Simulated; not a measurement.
# Calculated with an electronic-structure code: CaCuN$_{2}$, settings compared

The command:

```bash
dft run input.yaml --threads 1 --pin off --max-ram 2560MiB --backend cpu --events-out ev --progress --plain --runs-dir out
```

The input file (plane waves):

```yaml
crystal:
  lattice:
    - [3.923219, 0.0, 0.0]
    - [0.0, 3.923219, 0.0]
    - [0.0, 0.0, 3.232604]
  atoms:
    - { symbol: Ca, position: [0.5, 0.5, 0.5] }
    - { symbol: Cu, position: [0.0, 0.0, 0.0] }
    - { symbol: "N", position: [0.0, 0.5, 0.0] }
    - { symbol: "N", position: [0.5, 0.0, 0.0] }
  symmetry: { tolerance: 0.0003 }
kpoints:
  mp_grid: { grid: [5, 5, 6], shift: [0, 0, 0] }
magnetization:
  spin_polarized: false
scf:
  occupations: { method: fermi_dirac }
hamiltonian:
  pseudopotentials: { kind: paw }
  xc: pbe
basis:
  ecutwfc: 420
output:
  forces: true
  stress: true
  eigenvalues: true
  write_density: true
  write_potential: true
  elf: true
  volumetric_format: npy
```

Origin of the cell: a known structure type with other elements, at an estimated volume, so it need not be a known compound.

The smearing width isn't typed, so it takes its default of 0.1 eV.

Output of this run (shortened):

```
Pseudopotentials: kind: paw
Pseudopotential: Ca, paw, valence charge 10, recommended cutoff 420 eV (normal), Ca.paw
Pseudopotential: Cu, paw, valence charge 19, recommended cutoff 420 eV (normal), Cu.paw
Pseudopotential: N, paw, valence charge 5, recommended cutoff 420 eV (normal), N.paw
Functional definition: PBE
  exchange = pbe_x(kappa = kappa, mu = beta*pi^2/3)
  correlation = pbe_c(beta = beta)
Crystal: 4 atoms, lattice volume = 49.755 Å³
Basis set: ecut = 420 eV, 1011 PW (Γ), exchange–correlation on 54×54×48 points (8 copies of the dense FFT grid, shifted against one another)
Bands: 24, of which v1, the nominal top of the filled ones, is band 20 counted from 1 (19 counted from 0)
Symmetry: 16 space group operations
Space group: P4/mmm (ITA 123), of the structure as read, at distance tolerance 1.1e-3 Å
[… 7 lines left out …]
Initial density: superposition of atomic densities (neutral atoms: chi_scale 0, normalization atom), corrected by the library's trained network
Functional: x = pbe(κ = 0.804, μ = 0.219515), c = pbe(β = 0.066725)
SCF iter   1: F=—  HF=-9208.949817 eV  Δρ=1.39e-2  dr2=3.75e-2
SCF iter   2: F=—  HF=-9208.942178 eV  Δρ=5.77e-3  dr2=8.82e-3
SCF iter   3: F=—  HF=-9208.939791 eV  Δρ=1.50e-3  dr2=9.36e-4
SCF iter   4: F=—  HF=-9208.939680 eV  Δρ=6.56e-4  dr2=2.13e-4
SCF iter   5: F=—  HF=-9208.939655 eV  Δρ=2.76e-4  dr2=4.94e-5
SCF iter   6: F=—  HF=-9208.939784 eV  Δρ=8.57e-5  dr2=5.18e-6
SCF iter   7: F=—  HF=-9208.939784 eV  Δρ=4.23e-5  dr2=1.04e-6
SCF iter   8: F=-9208.939784 eV  HF=-9208.939784 eV  Δρ=6.37e-6  dr2=3.45e-8
SCF 1 converged in 8 iterations: F = -9208.939784 eV  dr2 = 3.45e-8
SCF converged after 8 iterations
Free energy (F): -9208.939784 eV
Harris-Foulkes:  -9208.939784 eV  (|F-HF|=2.06e-8)
Internal energy: -9208.800463 eV  (E = F + TS)
E sigma→0 (E₀):  -9208.870124 eV
Entropy (-TS):   -0.139321 eV (-34.830 meV/atom)
Fermi energy:    9.685719 eV
--- Per-component energies (eV) ---
  E_band       = -567.978093
  E_kinetic    = 829.917337
  E_local      = -6179.764208  (includes V_loc(G=0)·N_el)
  E_nonlocal   = 538.540388
  E_hartree    = 2609.774921
  E_xc         = -345.776327
  E_vxc        = -437.897994  (∫ρ·V_xc dr)
  E_paw        = -2766.568903  (= ΣΔE_a)
  E_vpaw       = -538.324652  (= ΣTr[D̂ρ^β])
  E_aug_tail   = 0.000465  (compensation charges beyond the density's cutoff)
  E_ewald      = -3894.924137
  E_smearing   = -0.139321  (= −TS)
  Σ components = -9208.939784   (vs F -9208.939784, Δ=0.00e0)
--- Forces (eV/Å), atoms counted from 1 ---
  atom   1  Ca     0.000000     0.000000     0.000000
  atom   2  Cu     0.000000     0.000000     0.000000
  atom   3  N      0.000000     0.000000     0.000000
  atom   4  N      0.000000     0.000000     0.000000
  max |Σ_I F_I| component: 0.0 eV/Å
--- Stress (GPa, compression-positive) ---
       -6.279072       0.000000       0.000000
        0.000000      -6.279072       0.000000
        0.000000       0.000000       6.239320
  P = ⅓ Tr σ = -2.1063 GPa (-21.063 kbar)
```

The same input was run again with these changes:

1. `kpoints.mp_grid.shift` [0, 0, 0] → [0.5, 0.5, 0.5]
2. `magnetization` { spin_polarized: false } → { spin_polarized: true } (starts: random); `scf.lower_state_search` default → full; typed moments: Ca1 -1, Cu2 -2, N3 2, N4 -2
3. `crystal.symmetry` { tolerance: 0.0003 } → { detect: false }; `scf.occupations.method` fermi_dirac → tetrahedron
4. `crystal.lattice` scaled; `scf.max_iter` default → 100

| run | end | SCF iterations | P (GPa) | max force component (eV/Å) | moment (μB) | ΔE(σ→0) (meV/atom) |
| --- | --- | --- | --- | --- | --- | --- |
| base | converged | 8 | -2.11 | 0.000 | – | 0 |
| 1 | converged | 8 | -2.63 | 0.000 | – | -8.55 |
| 2 | converged | 58 | -1.29 | 0.000 | 1.29 | -11.64 |
| 3 | converged | 10 | -2.63 | 0.000 | – | -0.30 |
| 4 | converged | 8 | 1186.00 | 0.000 | – | – |

Energies are compared only where functional, datasets, charge and starting cell are the same.

Not properties of the system: run 4 (a lattice far too small).

Caveats of the base run: no moments, though an odd count or open d shells may carry them; the k mesh is coarse if the cell is a metal.

Run 2: a starting moment was lost; one start, so the magnetic state may not be the lowest.
Run 3: forces and stress under tetrahedra may miss the slope of the energy.

Time of the base run: 2.8 s on 1 thread of Intel(R) Xeon(R) Platinum 8259CL CPU @ 2.50GHz (Skylake/Cascade Lake), with other jobs on the host, peak memory 0.39 GiB, from the program's own first density.
